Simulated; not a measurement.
**Data sheet: Fe$_{3}$Ge$_{2}$ (DFT)**

Fe₃Ge₂:
```cif
data_Fe6Ge4
_chemical_formula_sum 'Fe6 Ge4'
_space_group_name_H-M_alt 'P 1'
_space_group_IT_number 1
_cell_length_a 3.94764
_cell_length_b 3.94764
_cell_length_c 9.59590
_cell_angle_alpha 90.000
_cell_angle_beta 90.000
_cell_angle_gamma 120.000
loop_
_space_group_symop_operation_xyz
  'x, y, z'
loop_
_atom_site_label
_atom_site_type_symbol
_atom_site_fract_x
_atom_site_fract_y
_atom_site_fract_z
_atom_site_occupancy
Fe1 Fe 0.66667 0.33333 0.91880 1
Fe2 Fe 0.33333 0.66667 0.08120 1
Fe3 Fe 0.00000 0.00000 0.00000 1
Ge1 Ge 0.66667 0.33333 0.16803 1
Ge2 Ge 0.33333 0.66667 0.83197 1
Fe4 Fe 0.66667 0.33333 0.41880 1
Fe5 Fe 0.33333 0.66667 0.58120 1
Fe6 Fe 0.00000 0.00000 0.50000 1
Ge3 Ge 0.66667 0.33333 0.66803 1
Ge4 Ge 0.33333 0.66667 0.33197 1
```
The run is spin-polarised; directions of the spins, atom by atom: ↑ ↑ ↑ 0 0 ↓ ↓ ↓ 0 0.

Space group P-3m1 (No. 164); conventional cell a = b = 3.9476 Å, c = 4.7980 Å, α = β = 90.00°, γ = 120.00°.

Method: PBEsol (plane waves, PAW). Geometry: relaxed at this level of theory. Other levels are named where they apply.

**Cell and energy**

Volume per atom: 12.95 Å³
Density: 8.02 g/cm³
Formation energy from the elements (no fitted shifts): -0.045 eV/atom

**Electronic structure**

Electronic character: metallic (no gap)
Density of states at the Fermi level: 0.92 states/eV per atom (mean over ±0.08 eV)

**Magnetism**

Magnetic order: antiferromagnetic
Net moment: 0.00 μB per atom

**Mechanics**

* **Bulk modulus (Birch–Murnaghan fit)**: 146 GPa
* **Pressure derivative B′**: 5.5

The first step of the workflow began from a Materials Project structure, measured or hypothetical; the Crystallography Open Database copy checked does not list it. Its standing as an ambient phase is unchecked. Symmetry was held in the PBEsol relaxation, as lowered by the spin order; its stability against distortions is not shown here. Spin order of the final state: antiferromagnetic, chosen from 5 collinear starts compared on coarse meshes (ties went to the first, and starts can fall back to one state), not a proven ground state. Point labels and valley counts follow the cell and symmetry of the run, lower than the named group. The references are the lowest solids computed at this level, not always the standard phases. Spin–orbit coupling is left out wherever it is not named.

Potentials: the later of the program's two PAW sets.
